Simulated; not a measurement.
NbN (rock salt)

```yaml
crystal:
  lattice:
    - [0.00000, 2.20561, 2.20561]
    - [2.20561, 0.00000, 2.20561]
    - [2.20561, 2.20561, 0.00000]
  atoms:
    - { symbol: N, position: [0.00000, 0.00000, 0.00000] }
    - { symbol: Nb, position: [0.50000, 0.50000, 0.50000] }
```

The slice is a {100} plane (indices of the conventional cell) through the point (0.000, 0.000, 0.000) (fractional), spanned by u = [100] and v = [0 1 -1] in vectors of this cell: u (3.12 Å) and v (3.12 Å, at 90° to u). It covers one period; positions are fractions (u, v).

Computed with r2SCAN (plane waves to 500 eV, PAW, scalar-relativistic). k mesh 18×18×18. These are valence fields of a PAW run, semicore shells included where kept as valence: close to a nucleus they are smooth pseudo fields. NbN is run without spin polarisation. NbN was relaxed with its symmetry unable to fall. This is a high-temperature form of NbN.

Three fields on this plane, each scaled to ten steps between its own extremes (0 low, 9 high; the total valence density on a logarithmic scale, the potential cut 8 eV below its top; x marks points blanked near nuclei; v = 0 in the bottom row):

Map A
```
|xxxxxxxxx99998889999xxxxxxxx|
|xxxxxxxx8888777778888xxxxxxx|
|xxxxxxxx7765544455677xxxxxxx|
|xxxxxxxx5532100012355xxxxxxx|
|xxxxxxx431000000000134xxxxxx|
|xxxxxx4200000xxx0000024xxxxx|
|xxxxx42000xxxxxxxxx00024xxxx|
|xx8753000xxxxxxxxxxx0003578x|
|99875100xxxxxxxxxxxxx0015789|
|9986300xxxxxxxxxxxxxxx003689|
|9986200xxxxxxxxxxxxxxx002689|
|9975100xxxxxxxxxxxxxxx001579|
|987400xxxxxxxxxxxxxxxxx00478|
|987400xxxxxxxxxxxxxxxxx00478|
|987400xxxxxxxxxxxxxxxxx00478|
|9975100xxxxxxxxxxxxxxx001579|
|9986200xxxxxxxxxxxxxxx002689|
|9986300xxxxxxxxxxxxxxx003689|
|99875100xxxxxxxxxxxxx0015789|
|xx8753000xxxxxxxxxxx0003578x|
|xxxxx42000xxxxxxxxx00024xxxx|
|xxxxxx4200000xxx0000024xxxxx|
|xxxxxxx431000000000134xxxxxx|
|xxxxxxxx5532100012355xxxxxxx|
|xxxxxxxx7765544455677xxxxxxx|
|xxxxxxxx8888777778888xxxxxxx|
|xxxxxxxxx99998889999xxxxxxxx|
|xxxxxxxxx99999999999xxxxxxxx|
```

Map B
```
|xxxxxxxxx85210001258xxxxxxxx|
|xxxxxxxx9631000001369xxxxxxx|
|xxxxxxxx7410000000147xxxxxxx|
|xxxxxxxx4100000000014xxxxxxx|
|xxxxxxx520001222100025xxxxxx|
|xxxxxx5200125xxx5210025xxxxx|
|xxxxx52001xxxxxxxxx10025xxxx|
|xx9742001xxxxxxxxxxx1002479x|
|88641001xxxxxxxxxxxxx1001468|
|5531001xxxxxxxxxxxxxxx100135|
|3210002xxxxxxxxxxxxxxx200012|
|1100015xxxxxxxxxxxxxxx510001|
|100002xxxxxxxxxxxxxxxxx20000|
|000003xxxxxxxxxxxxxxxxx30000|
|100002xxxxxxxxxxxxxxxxx20000|
|1100015xxxxxxxxxxxxxxx510001|
|3210002xxxxxxxxxxxxxxx200012|
|5531001xxxxxxxxxxxxxxx100135|
|88641001xxxxxxxxxxxxx1001468|
|xx9742001xxxxxxxxxxx1002479x|
|xxxxx52001xxxxxxxxx10025xxxx|
|xxxxxx5200125xxx5210025xxxxx|
|xxxxxxx520001222100025xxxxxx|
|xxxxxxxx4100000000014xxxxxxx|
|xxxxxxxx7410000000147xxxxxxx|
|xxxxxxxx9631000001369xxxxxxx|
|xxxxxxxxx85210001258xxxxxxxx|
|xxxxxxxxx85311011358xxxxxxxx|
```

Map C
```
|xxxxxxxxx53100000135xxxxxxxx|
|xxxxxxxx7532100012357xxxxxxx|
|xxxxxxxx6432222222346xxxxxxx|
|xxxxxxxx6443344433446xxxxxxx|
|xxxxxxx755556777655557xxxxxx|
|xxxxxx7666789xxx9876667xxxxx|
|xxxxx76678xxxxxxxxx87667xxxx|
|xx7665679xxxxxxxxxxx9765667x|
|55544568xxxxxxxxxxxxx8654455|
|3333457xxxxxxxxxxxxxxx754333|
|1122358xxxxxxxxxxxxxxx853221|
|0012369xxxxxxxxxxxxxxx963210|
|000247xxxxxxxxxxxxxxxxx74200|
|000247xxxxxxxxxxxxxxxxx74200|
|000247xxxxxxxxxxxxxxxxx74200|
|0012369xxxxxxxxxxxxxxx963210|
|1122358xxxxxxxxxxxxxxx853221|
|3333457xxxxxxxxxxxxxxx754333|
|55544568xxxxxxxxxxxxx8654455|
|xx7665679xxxxxxxxxxx9765667x|
|xxxxx76678xxxxxxxxx87667xxxx|
|xxxxxx7666789xxx9876667xxxxx|
|xxxxxxx755556777655557xxxxxx|
|xxxxxxxx6443344433446xxxxxxx|
|xxxxxxxx6432222222346xxxxxxx|
|xxxxxxxx7532100012357xxxxxxx|
|xxxxxxxxx53100000135xxxxxxxx|
|xxxxxxxxx53100000135xxxxxxxx|
```

Problem. Assign the maps to these fields: electron localisation function (ELF); valence electron density; electrostatic potential energy of an electron, from the cell's mean.

Solution. A is the electrostatic potential energy of an electron, from the cell's mean; B is the electron localisation function (ELF); C is the valence electron density.
